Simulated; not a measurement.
Here is the system:

ZnS:
Space group P6₃mc (No. 186); a = b = 3.809 Å, c = 18.690 Å, α = β = 90.00°, γ = 120.00°

```
atom  site  symmetry       x       y       z
----  ----  --------  ------  ------  ------
Zn      2b       3m.  0.6667  0.3333  0.3333
Zn      2b       3m.  0.3333  0.6667  0.1668
Zn      2a       3m.  0.0000  0.0000  0.0000
S       2b       3m.  0.6667  0.3333  0.4581
S       2b       3m.  0.3333  0.6667  0.2916
S       2a       3m.  0.0000  0.0000  0.1251
```

This is the r²SCAN-relaxed structure.

Problem. All from the unnamed program at the r²SCAN level (PAW), unless another level is named. Give the Bader charges.

Solution. Zn +0.96 to +0.97, S -0.97 to -0.96 e.

Space group P6_3mc (6H polytype). The workflow started from a Materials Project entry (that database holds measured and hypothetical structures alike). Its sites differ from those of the usual phase in this space group: another stacking or structure type. The cell was relaxed with r²SCAN under the symmetry of its start; its stability against distortions is not shown here.

Potentials: the later of the program's two PAW sets.
